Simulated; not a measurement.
Monolayer CrS₃Si (CrSiTe3-type, P-31m in the vacuum cell, 10 atoms) under equal strain ε along x and y, atoms relaxed, PBE in a plane-wave PAW code. Strained cells keep size and symmetry, so buckling is not allowed; words on stability below refer to the unstrained layer.

| ε (%) | tension xx (N/m) | gap on the k-mesh (eV) |
|---|---|---|
| -4 | -4.85 | 1.61 |
| -2 | -2.26 | 1.70 |
| 0 | 0.01 | 1.58 |
| 2 | 1.97 | 1.47 |
| 4 | ? | ? |

Problem. Fit the shown tensions and predict the withheld one.

Solution. A parabola gives σ = 0.01 + 105.8ε + (-394)ε² N/m, whose slope estimates C11 + C12. At ε = 0.04 that is 3.61 N/m. The run itself gave 3.67 N/m.

Problem. Do the same for the gap, with a straight line.

Solution. E_g = 1.56 + (-2.70)ε eV gives 1.45 eV. The run gave 1.36 eV, so a line does not hold over the range.

The layer was typed in or built on a layer type; whether it exists free-standing was not checked. The PBE relaxation kept the symmetry of its start, as lowered by the spin order; its stability against distortions is not shown here. Magnetic state: antiferromagnetic, chosen from 4 collinear starts compared on coarse meshes (ties went to the first, and starts can fall back to one state), not a proven ground state. No Hubbard U is applied.

Potentials: the later of the program's two PAW sets.
